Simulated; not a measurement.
MgO in space group P4_2/mnm (No. 136; Mg on 4g, O on 4f), PBEsol (plane waves, PAW). The conduction-band minimum lies at Γ, with 1 equivalent valley. Second derivatives d²E/dk² of the lowest band at one valley (eV·Å²), along Cartesian directions:

```tsv
direction	d²E/dk²
[100]	22.22
[010]	22.22
[001]	21.07
[110]	22.22
[101]	21.64
[011]	21.64
```

Problem. Find the principal effective masses, the density-of-states mass and the conductivity mass.

Solution. Off-diagonal terms follow from H_xy = H[110] − (H_xx + H_yy)/2, and m*/mₑ = 7.620 eV·Å² over each eigenvalue: 0.34, 0.34, 0.36. One valley's DOS mass (m₁m₂m₃)^(1/3) = 0.35, conductivity mass 3/(Σ 1/mᵢ) = 0.35 mₑ.

Problem. What effective density of states Nc follows at 300 K for parabolic valleys?

Solution. Nc = 2.509e19 × 1 × (0.35)^(3/2) ≈ 5.2e18 cm⁻³.

Problem. With the computed static dielectric constant 5.78 (mean of the diagonal), estimate a hydrogenic donor's binding energy and radius.

Solution. E = 13.606 eV × 0.35/5.78² ≈ 140 meV; a = 0.529 Å × ε/m* ≈ 8.7 Å. Semilocal masses tend to be too small when the gap is underestimated.

The start of the workflow was typed in or built on a structure type; neither database checked (COD, Materials Project) lists it. It is not the phase usual at ambient conditions (space group No. 225). The PBEsol relaxation kept the symmetry of its start; whether a distortion lowers the energy is not shown.

Potentials: the earlier of the program's two PAW sets. The files were generated under PBE; for other functionals the program regenerates the frozen cores, and for LDA and PBEsol the local potential too.
